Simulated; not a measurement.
# Kick test of a cell of Mg2O3

The cell was found from a structure generator's guess, not taken from experiment.

The calculation used DFT PBE, scalar-relativistic, plane waves, PAW. Settings: cutoff 420 eV, Γ-centred mesh 8×8×4 on the computed 10-atom cell, Gaussian smearing of 0.02 eV; no spin polarisation.

The cell below (10 atoms, space group Cmcm (No. 63)) is relaxed within its symmetry.

```xyz
10
Lattice="1.5116 -5.2622 0.0000 1.5116 5.2622 0.0000 0.0000 0.0000 6.4222" Properties=species:S:1:pos:R:3 pbc="T T T"
Mg    1.5116    2.8109    1.6056
Mg    1.5116   -2.8109    4.8167
Mg    1.5116    0.0000    3.2111
Mg    1.5116    0.0000    0.0000
O     1.5116   -1.1751    1.6056
O     1.5116   -3.9258    2.3775
O     1.5116    1.1751    4.8167
O     1.5116    3.9258    4.0448
O     1.5116   -3.9258    0.8337
O     1.5116    3.9258    5.5886
```

For the test it was strained at random (σ = 1.5 % a component), the atoms were moved at random (σ = 0.10 Å), and all was relaxed again on a coarse 4×4×2 mesh (in the run’s order of axes) with 0.10 eV smearing, with no symmetry imposed.

Problem. Is the structure stable against such a distortion?

Solution. It doesn't return. The energy falls by 8 meV/atom on that mesh, the volume changes by -0.3 %, and the end has space group P2_1 (No. 4) at a loose tolerance. Relaxed again on an 8×4×4 mesh with 0.02 eV smearing, the new structure lies 7 meV/atom below the first (mesh in the axes of the run's cell; the cell below is made exact in the group named). Space group P2_1 (No. 4), monoclinic, a = 3.065 Å, b = 6.243 Å, c = 5.472 Å, β = 103.4°. Around Mg on its first site lie 2 O at 1.97–1.99 Å and 4 O at 2.15–2.29 Å; Mg on its second site is surrounded by 2 O at 1.97–2.01 Å and 4 O at 2.16–2.24 Å; O on its first site has 4 Mg at 1.97–2.01 Å; O on its second site is surrounded by 1 O at 1.55 Å and 4 Mg at 2.15–2.24 Å; 1 more site not described.

```cif
data_structure
_symmetry_space_group_name_H-M 'P 1'
_symmetry_Int_Tables_number 1
_cell_length_a 3.0650
_cell_length_b 6.2430
_cell_length_c 5.4721
_cell_angle_alpha 90.000
_cell_angle_beta 103.369
_cell_angle_gamma 90.000
_cell_volume 101.87
loop_
_atom_site_label
_atom_site_type_symbol
_atom_site_fract_x
_atom_site_fract_y
_atom_site_fract_z
_atom_site_occupancy
Mg1 Mg 0.19049 0.29597 0.45550 1
Mg2 Mg 0.80951 0.79597 0.54450 1
Mg3 Mg 0.42577 0.49430 0.99669 1
Mg4 Mg 0.57423 0.99430 0.00331 1
O1 O 0.59355 0.24309 0.22776 1
O2 O 0.82785 0.35226 0.74219 1
O3 O 0.40645 0.74309 0.77224 1
O4 O 0.02816 0.61441 0.24726 1
O5 O 0.97184 0.11441 0.75274 1
O6 O 0.17215 0.85226 0.25781 1
```

Wall-clock times with 10 atoms in the input, where recorded: PBE single point, 1.6 s; PBE cell relaxation (3 runs), 36 to 56 s each. They ran on one thread of Intel Xeon 6975P-C (Granite Rapids). Launch command: `dft run input.yaml --threads 1 --pin off --max-ram 2560MiB --backend cpu --events-out ev --progress --plain --runs-dir out`. Each time covers all that its run computed. The hosts were shared with other jobs. The program was a development build.
